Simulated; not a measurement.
Here is the system:

Ga$_{3}$Ni$_{2}$:
```cif
data_Ga3Ni2
_chemical_formula_sum 'Ga3 Ni2'
_space_group_name_H-M_alt 'P 1'
_space_group_IT_number 1
_cell_length_a 4.07700
_cell_length_b 4.07700
_cell_length_c 4.91699
_cell_angle_alpha 90.000
_cell_angle_beta 90.000
_cell_angle_gamma 120.000
loop_
_space_group_symop_operation_xyz
  'x, y, z'
loop_
_atom_site_label
_atom_site_type_symbol
_atom_site_fract_x
_atom_site_fract_y
_atom_site_fract_z
_atom_site_occupancy
Ga1 Ga 0.66667 0.33333 0.36027 1
Ga2 Ga 0.33333 0.66667 0.63973 1
Ga3 Ga 0.00000 0.00000 0.00000 1
Ni1 Ni 0.66667 0.33333 0.85875 1
Ni2 Ni 0.33333 0.66667 0.14125 1
```

This is the PBE-relaxed structure.

All from the unnamed program at the PBE level (PAW), unless another level is named. Give the formation energy from the elements (no fitted shifts).

-0.41 eV/atom.

Next, the density of states at the Fermi level?

0.29 states/eV per atom (mean over ±0.08 eV).

And the gap with spin–orbit coupling?

none (metallic).

Space group P-3m1 (La2O3 or Ni2Al3 type). The first step of the workflow began from a Materials Project structure, measured or hypothetical; the Crystallography Open Database files this formula in space group No. 164, but the cells were not matched. Its standing as an ambient phase is unchecked. The PBE relaxation kept the symmetry of its start; of distortions, only those at the zone centre were tested. No spin polarisation was allowed. The references are the lowest solids computed at this level, not always the standard phases. Scalar-relativistic: spin–orbit coupling is off unless named, which matters more the heavier the elements.

Potentials: the later of the program's two PAW sets.
